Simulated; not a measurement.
# All-electron runs on Cr

Structure: Cr in a typed cell, space group P4/nmm, 2 atoms, 11.57 Å³ an atom.

```
Cr
1.0
    -2.85000    2.85000    2.85000
     0.00000    0.00000    2.85000
     0.00000    2.85000    0.00000
Cr
2
Direct
  0.02456 0.97544 0.97544
  0.47544 0.02456 0.02456
```

DFT with all electrons, LAPW (development build of 0.2); PBE, scalar-relativistic, point nuclei, basis target 0.25 meV an atom. Sampling: 4×8×8 Γ-centred k-points, Fermi–Dirac smearing of 0.1 eV. No spin polarisation. With so few k-points the values aren't converged over the zone. No moments are allowed, though the real material may carry them. Atoms are numbered as listed.

(1) Predict forces, stress and pressure.

(2) Against the first run, what changes with Dirac core shells (Cr 2p) and a basis target of 0.025 meV?

Answers

(1) 
Forces (eV/Å): Cr1 (0.773, 0.000, 0.000); Cr2 (-0.773, 0.000, 0.000).

Stress tensor (GPa, compression positive), pressure 1.43 GPa:
```
0.29 0.00 0.00
0.00 2.01 0.00
0.00 0.00 2.01
```

(2) The pressure stays at 1.43 GPa, and the forces stay within 0.001 eV/Å.

Of two timed runs behind this (PBE single point; inputs of 2 atoms), the shorter needed 9 s of wall time and the longer 16 s, on one thread (processor not recorded). Launch command: `dft run in.yaml --backend cpu --pin off --plain --threads 1 --events-out e.ndjson --runs-dir o`. The hosts were shared with other jobs, which can slow a run.
